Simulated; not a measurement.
Th$_{3}$N$_{4}$: reading a single point

```
CELL_PARAMETERS angstrom
1.94803 1.12469 9.17960
-1.94803 1.12469 9.17960
0.00000 -2.24938 9.17960
ATOMIC_POSITIONS crystal
N 0.37660 0.37660 0.37660
N 0.62340 0.62340 0.62340
Th 0.00000 0.00000 0.00000
Th 0.22210 0.22210 0.22210
Th 0.77790 0.77790 0.77790
N 0.13200 0.13200 0.13200
N 0.86800 0.86800 0.86800
```

Single point with PBE, no spin polarisation. Cutoff 420 eV, PAW datasets, 8×8×8 Γ-centred k mesh, fermi-dirac filling (width 0.1 eV).

Problem. What is the band gap?

Solution. The gap is 1.50 eV, indirect (the least direct gap found is 1.94 eV). A semilocal functional usually gives too small a gap.

Problem. Where is the largest force?

Solution. The largest is on Th5 (and as large on other atoms): 0.13 eV/Å, components (0.00, 0.00, 0.13). It makes 76° with the line to a nearest neighbour, N6 at 2.32 Å.

Problem. Give the Bader charges.

Solution. Bader charges in e: Th +2.26 to +2.30, N -1.74 to -1.69. In the mean Th gives up most and N takes most.

Problem. What do density and ELF say about some of the short contacts?

Solution. Th–N at 2.32 Å: least valence density 0.61 e/Å³ and ELF 0.33 there. These are pseudo-fields; inside the PAW spheres they differ from the all-electron ones.

Problem. Is it stable against the elements?

Solution. -1.58 eV an atom against the elements' usual phases (free molecules for gases, crystals otherwise, with no correction for O₂ or N₂), so it is bound against them; other compounds may still compete. Relaxing would lower it.

Origin: a database entry at a rescaled volume. Caveats: no spin-orbit coupling, which can shift this gap by tenths of an eV.

Run time: the run behind this (7 atoms in its input) took 88 s of wall time on one thread (processor not recorded). The program was a development build.
